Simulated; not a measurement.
GeSbTe3 in space group R3m (No. 160; Pearson symbol hR5), DFT-PBE+D3(BJ) with PAW potentials, all energies at zero smearing, with the estimated change up to a 700 eV cutoff added, with one set of potentials and settings (totals compare only within such a set). Cell of 5 atoms (1 Ge, 1 Sb, 3 Te): -31721.831 eV.

```tsv
element	reference phase	E (eV/atom)
Ge	Fd-3m, 2 atoms in the cell	-4295.2706
Sb	R-3m, 2 atoms in the cell	-6484.9546
Te	P3_221, 3 atoms in the cell	-6980.3969
```

Formation energy per atom, worked out: (-31721.831 − 1×(-4295.2706) − 1×(-6484.9546) − 3×(-6980.3969))/5 = -0.083 eV/atom (-8 kJ per mol of atoms), at 0 K, without zero-point energy or fitted corrections.

The workflow started from a Materials Project entry (that database holds measured and hypothetical structures alike); the Crystallography Open Database copy checked does not list it. Whether it is the stable phase at ambient conditions was not checked. Symmetry was held in the PBE+D3(BJ) relaxation; its stability against distortions is not shown here. The references are the lowest solids computed at this level, not always the standard phases. Scalar-relativistic: spin–orbit coupling is off unless named, which matters more the heavier the elements.

Potentials: the later of the program's two PAW sets.
